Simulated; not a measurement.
InAs:
```cif
data_As2In2
_chemical_formula_sum 'In2 As2'
_space_group_name_H-M_alt 'P 1'
_space_group_IT_number 1
_cell_length_a 4.31044
_cell_length_b 4.31044
_cell_length_c 7.08282
_cell_angle_alpha 90.000
_cell_angle_beta 90.000
_cell_angle_gamma 120.000
loop_
_space_group_symop_operation_xyz
  'x, y, z'
loop_
_atom_site_label
_atom_site_type_symbol
_atom_site_fract_x
_atom_site_fract_y
_atom_site_fract_z
_atom_site_occupancy
In1 In 0.66667 0.33333 0.50055 1
In2 In 0.33333 0.66667 0.00055 1
As1 As 0.66667 0.33333 0.87495 1
As2 As 0.33333 0.66667 0.37495 1
```

This is the r²SCAN-relaxed structure.

Q: All from the unnamed program at the r²SCAN level (PAW), unless another level is named. Predict the Bader charges.

A: In +0.85, As -0.85 e.

Space group P6_3mc (wurtzite). The first step of the workflow began from a Materials Project structure, measured or hypothetical; the Crystallography Open Database copy checked does not list it. It is not the phase usual at ambient conditions (space group No. 216). The r²SCAN relaxation kept the symmetry of its start; whether a distortion lowers the energy is not shown.

Potentials: the later of the program's two PAW sets.
